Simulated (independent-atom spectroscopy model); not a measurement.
# SmB₂: calculated X-ray and electron spectroscopy data

Density 7.489 g/cm³ (from a cell in the Crystallography Open Database); formula mass 172 g/mol; mass fractions Sm 87.4 %, B 12.6 %.

**Photoelectron survey.** Peak areas are calculated for a homogeneous solid (computed cross sections, dipole angular factors, TPP-2M paths, tabulated binding energies of the elements, no chemical shifts). The TPP-2M gap parameter is set to 0, which shortens the paths if the solid is an insulator. At this photon energy non-dipole terms are ignored and TPP-2M is extrapolated. Listed are full shells bound by more than 14 eV, with kinetic energy above 150 eV and area above 1 % of the strongest (a doublet is listed only if both partners pass the cuts on binding and kinetic energy, and then whole if its stronger partner passes 1 %); Auger lines and the 2s levels of N, O and F are left out, and shallow levels are bands in real solids.

Conditions: photon energy 9251.7 eV, 60° between source and analyser.

```
binding energy (eV)  assignment  relative intensity
               21.3       Sm 5p                 2.1
               37.4       Sm 5s                 1.2
              129.0       Sm 4d                 5.8
              247.4    Sm 4p3/2                 9.6
              265.6    Sm 4p1/2                 5.7
              347.2       Sm 4s                 6.7
             1083.4    Sm 3d5/2                15.9
             1110.9    Sm 3d3/2                11.8
             1419.8    Sm 3p3/2                40.1
             1541.0    Sm 3p1/2                23.2
             1723.0       Sm 3s                24.2
             6716.0    Sm 2p3/2               100.0
             7312.0    Sm 2p1/2                48.1
             7737.0       Sm 2s                27.7
```

**Photon attenuation.** Mixture-rule values, computed from tabulated elemental coefficients (Elam et al. 2002): photoabsorption, coherent and incoherent scattering.

| hν (keV) | μ/ρ (cm²/g) | half-value layer (mm) | photo (%) | coherent (%) | incoherent (%) |
| --- | --- | --- | --- | --- | --- |
| 2.45 | 1697 | 0.000546 | 99.6 | 0.4 | 0.0 |
| 6 | 185.6 | 0.00499 | 97.5 | 2.5 | 0.0 |
| 7.09 | 330.8 | 0.00280 | 98.8 | 1.2 | 0.0 |
| 17.48 | 50.30 | 0.0184 | 96.6 | 3.3 | 0.2 |
| 20 | 35.23 | 0.0263 | 95.8 | 4.0 | 0.3 |
| 100 | 2.554 | 0.362 | 91.0 | 4.7 | 4.3 |
| 122.1 | 1.527 | 0.606 | 87.4 | 5.5 | 7.1 |
| 140.5 | 1.073 | 0.863 | 84.1 | 6.1 | 9.8 |
| 356 | 0.1633 | 5.67 | 42.8 | 7.2 | 50.0 |
| 511 | 0.1050 | 8.82 | 26.5 | 5.6 | 67.9 |

**Electron mean free paths.** Calculated: TPP-2M for λ, Dirac partial waves of free atoms for elastic scattering, and the effective attenuation length L = λ(1 − 0.738 ω), ω being the single-scattering albedo. The TPP-2M gap parameter is set to 0, which shortens the paths if the solid is an insulator. Both formulas are extrapolated above 2 keV.

TPP-2M valence count per formula unit: 15; free-electron plasmon energy 23.3 eV.

| energy (eV) | inelastic λ (nm) | elastic (nm) | transport (nm) | albedo | attenuation length (nm) |
| --- | --- | --- | --- | --- | --- |
| 130 | 0.513 | 0.255 | 1.30 | 0.283 | 0.406 |
| 200 | 0.616 | 0.332 | 1.64 | 0.274 | 0.492 |
| 220 | 0.648 | 0.352 | 1.72 | 0.274 | 0.517 |
| 300 | 0.772 | 0.422 | 1.97 | 0.282 | 0.611 |
| 1000 | 1.76 | 0.854 | 5.27 | 0.251 | 1.44 |
| 1200 | 2.03 | 0.955 | 6.48 | 0.238 | 1.67 |
| 2000 | 3.01 | 1.30 | 11.9 | 0.202 | 2.56 |
| 10000 | 11.3 | 3.59 | 111 | 0.092 | 10.5 |
